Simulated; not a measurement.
# Equation of state of SrSi2Ag2

A database entry relaxed whole under r2SCAN (I4/mmm):

```xyz
5
Lattice="-2.1950 2.1950 5.2427 2.1950 -2.1950 5.2427 2.1950 2.1950 -5.2427" Properties=species:S:1:pos:R:3 pbc="T T T"
Sr    0.0000    0.0000    0.0000
Si    0.0000    0.0000    4.0791
Si    0.0000    0.0000    6.4063
Ag    0.0000    2.1950    2.6214
Ag    2.1950    0.0000    2.6214
```

The cell was scaled uniformly, its shape held, and the atoms relaxed at each volume with plane-wave PAW DFT (r2SCAN, 500 eV, 11×11×11 Γ-centred mesh, fermi-dirac occupations of width 0.100 eV; no spin, no spin-orbit coupling). One row is withheld.

```json
{"volume (Å³/atom)": "18.995", "energy over the lowest (meV/atom)": "20.1", "pressure (GPa)": "5.65"}
{"volume (Å³/atom)": "19.399", "energy over the lowest (meV/atom)": "?", "pressure (GPa)": "?"}
{"volume (Å³/atom)": "19.803", "energy over the lowest (meV/atom)": "2.1", "pressure (GPa)": "1.68"}
{"volume (Å³/atom)": "20.207", "energy over the lowest (meV/atom)": "0.0", "pressure (GPa)": "0.02"}
{"volume (Å³/atom)": "20.611", "energy over the lowest (meV/atom)": "1.9", "pressure (GPa)": "-1.45"}
{"volume (Å³/atom)": "21.016", "energy over the lowest (meV/atom)": "7.3", "pressure (GPa)": "-2.76"}
{"volume (Å³/atom)": "21.420", "energy over the lowest (meV/atom)": "15.8", "pressure (GPa)": "-3.91"}
```

Q: Fit the pressures of the other rows to the third-order Birch-Murnaghan form.

A: With f = [(V₀/V)^(2/3) − 1]/2 and P = 3B₀f(1 + 2f)^(5/2)[1 + 3(B₀′ − 4)f/2], least squares gives V₀ = 20.21 Å³ an atom, B₀ = 77.9 GPa and B₀′ = 5.0; the rows miss the fit by less than 0.01 GPa. The slope of the energies differs from these pressures by less than 0.05 GPa.

Q: What does the withheld row hold?

A: The fit gives 3.54 GPa at 19.399 Å³; the run gave 3.55 GPa and 8.6 meV an atom.

Caveats: the shape of the cell was held, so B₀ is an upper bound where the axes differ in stiffness; 0 K, fixed nuclei; the symmetry was kept, and this need not be the phase that is stable at 0 K; one mesh for all volumes; pressure is positive in compression.

Timing: 8 timed runs behind this (inputs of 5 atoms) took 29 to 56 s of wall time each (median 52 s), on 2 threads of Intel Xeon 6975P-C (Granite Rapids). Launch command: `dft run input.yaml --threads 2 --pin off --max-ram 5632MiB --backend cpu --events-out ev --progress --plain --runs-dir out`. The hosts were shared, so the times are rough. The program was a development build.
